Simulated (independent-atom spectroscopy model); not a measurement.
Model calculation of the angle-resolved photoelectron peak ratio of a uniform film on a substrate, with effective attenuation lengths from TPP-2M inelastic mean free paths (nominal band gaps) corrected for elastic scattering by the single-scattering albedo, Dirac-Hartree-Slater cross sections, magic-angle geometry in the dipole approximation. Angles are from the surface normal. Film LiNbO₃ (4.4 g/cm³) on MgO (3.58 g/cm³), photon energy 5414.7 eV, peaks Nb 2p3/2 (film) and Mg 1s (substrate).

Attenuation lengths: 4.60 nm for the film peak in the film, 5.98 nm for the substrate peak in the film and 7.19 nm in the substrate.

Q: The model is R = R∞·[1 − exp(−d/(L_f cos θ))]/exp(−d/(L_s cos θ)), with L_f and L_s the lengths of the film and substrate peaks in the film, and R∞ = 1.128 the ratio of the two bulk signals. How thick is the film?

```
emission angle (°)  film/substrate ratio
                 0                  1.87
                10                  1.92
                20                  2.05
                30                  2.31
                40                  2.79
                45                  3.18
                50                  3.74
                55                  4.59
```

A: d = 5.3 nm. At normal emission 1 − exp(−d/L_f) = 0.684 and exp(−d/L_s) = 0.412, which gives R ≈ 1.87.
